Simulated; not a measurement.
SrZrO3:
```
CELL_PARAMETERS angstrom
      2.90280     1.67593     4.70903
     -2.90280     1.67593     4.70903
      0.00000    -3.35186     4.70903
ATOMIC_POSITIONS crystal
  Sr 0.26698 0.26698 0.26698
  Sr 0.76698 0.76698 0.76698
  Zr 0.01163 0.01163 0.01163
  Zr 0.51163 0.51163 0.51163
  O  0.75301 0.18927 0.32939
  O  0.32939 0.75301 0.18927
  O  0.18927 0.32939 0.75301
  O  0.82939 0.68927 0.25301
  O  0.25301 0.82939 0.68927
  O  0.68927 0.25301 0.82939
```

DFT-PBEsol with PAW potentials gives a gap of 3.76 eV without spin–orbit coupling, maximum off the standard path, at k = (-0.073, 0.427, 0.427), minimum at Γ.

Task: What happens when spin–orbit coupling is switched on?

Result: The gap falls by 0.01 eV, to 3.75 eV; maximum off the standard path, at k = (-0.073, 0.427, 0.427), minimum at Γ.

Space group R3c. The start of the workflow was typed in or built on a structure type; neither database checked (COD, Materials Project) lists it. COD files the formula under space group No. 62, 63, 221, so this cell is another polymorph or a model. Whether it is the stable phase at ambient conditions was not checked. The cell was relaxed with PBEsol under the symmetry of its start; phonons on a q-mesh show no instability. No spin polarisation was allowed.

Potentials: the earlier of the program's two PAW sets. The files were generated under PBE; for other functionals the program regenerates the frozen cores, and for LDA and PBEsol the local potential too.
